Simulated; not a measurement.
Consider the following.

VN:
```cif
data_N4V4
_chemical_formula_sum 'V4 N4'
_space_group_name_H-M_alt 'Fm-3m'
_space_group_IT_number 225
_space_group_name_Hall '-F 4 2 3'
_cell_length_a 4.07347
_cell_length_b 4.07347
_cell_length_c 4.07347
_cell_angle_alpha 90.000
_cell_angle_beta 90.000
_cell_angle_gamma 90.000
loop_
_atom_site_label
_atom_site_type_symbol
_atom_site_symmetry_multiplicity
_atom_site_Wyckoff_symbol
_atom_site_fract_x
_atom_site_fract_y
_atom_site_fract_z
_atom_site_occupancy
V1 V 4 b 0.50000 0.50000 0.50000 1
N1 N 4 a 0.00000 0.00000 0.00000 1
```
(The calculation used a cell of 2 atoms; values per cell refer to that cell.)

This is the PBEsol-relaxed structure.

Problem. All from plane-wave PAW PBEsol, unless another level is named. Estimate the electronic character.

Solution. metallic (no gap).

Problem. Predict the formation energy from the elements (no fitted shifts).

Solution. -1.16 eV/atom.

Problem. Predict the density of states at the Fermi level.

Solution. 0.85 states/eV per atom (mean over ±0.08 eV).

The PBEsol relaxation kept the symmetry of its start. The workflow began spin-polarised and lost its moments. The references are the lowest solids computed at this level, not always the standard phases (solids in place of the gases).

Potentials: the earlier of the program's two PAW sets. The files were generated under PBE; for other functionals the program regenerates the frozen cores, and for LDA and PBEsol the local potential too.
